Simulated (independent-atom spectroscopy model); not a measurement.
Simulated: angle-resolved photoelectron peak ratio of a uniform film on a substrate, with effective attenuation lengths from TPP-2M inelastic mean free paths (nominal band gaps) corrected for elastic scattering by the single-scattering albedo, Dirac-Hartree-Slater cross sections, magic-angle geometry in the dipole approximation. Angles are from the surface normal. Film WS₂ (7.08 g/cm³) on Si (2.33 g/cm³), photon energy 5414.7 eV, peaks W 3d5/2 (film) and Si 1s (substrate).

Attenuation lengths: 4.56 nm for the film peak in the film, 4.53 nm for the substrate peak in the film and 6.42 nm in the substrate.

Question: The model is R = R∞·[1 − exp(−d/(L_f cos θ))]/exp(−d/(L_s cos θ)), with L_f and L_s the lengths of the film and substrate peaks in the film, and R∞ = 0.9092 the ratio of the two bulk signals. How thick is the film?

```
emission angle (°)  film/substrate ratio
                 0                0.0899
                10                0.0914
                20                0.0960
                30                 0.105
                40                 0.119
                45                 0.130
                50                 0.144
                55                 0.163
```

Answer: d = 0.43 nm. At normal emission 1 − exp(−d/L_f) = 0.0899 and exp(−d/L_s) = 0.909, which gives R ≈ 0.0899.
